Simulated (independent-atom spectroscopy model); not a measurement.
# Simulated characterisation of Ti₂P

Density 4.767 g/cm³ (from a DFT-relaxed cell); formula mass 127 g/mol; mass fractions Ti 75.6 %, P 24.4 %.

**Ion backscattering.** Simulated ion backscattering from a thin film (Rutherford cross sections with L'Ecuyer screening, mean atomic weights, no energy loss or resonances); ideal resolution, and atoms about as light as the ion give no peak.

Conditions: 2 MeV ⁴He ions, scattering angle 120°.

| energy (keV) | assignment | relative intensity | kinematic factor | cross section (b/sr) |
| --- | --- | --- | --- | --- |
| 1354 | P | 23.0 | 0.6770 | 0.508 |
| 1555 | Ti | 100.0 | 0.7776 | 1.10 |

**Neutron scattering length density.** Calculated from tabulated bound coherent scattering lengths (real part) and cross sections, with absorption scaled as 1/v; nuclear scattering only.

Wavelength 1.798 Å.

```
Scattering length density                                : -0.365 × 10⁻⁶ Å⁻²
Critical q                                               : none (negative SLD)
Absorption coefficient                                   : 0.280 cm⁻¹
Incoherent coefficient                                   : 0.130 cm⁻¹
N × coherent cross section (no crystal structure)        : 0.142 cm⁻¹
1/e length, absorption and incoherent                    : 24.4 mm
X-ray scattering length density at Cu Kα (rₑNΣf₁, Henke) : 38.2 × 10⁻⁶ Å⁻²
```
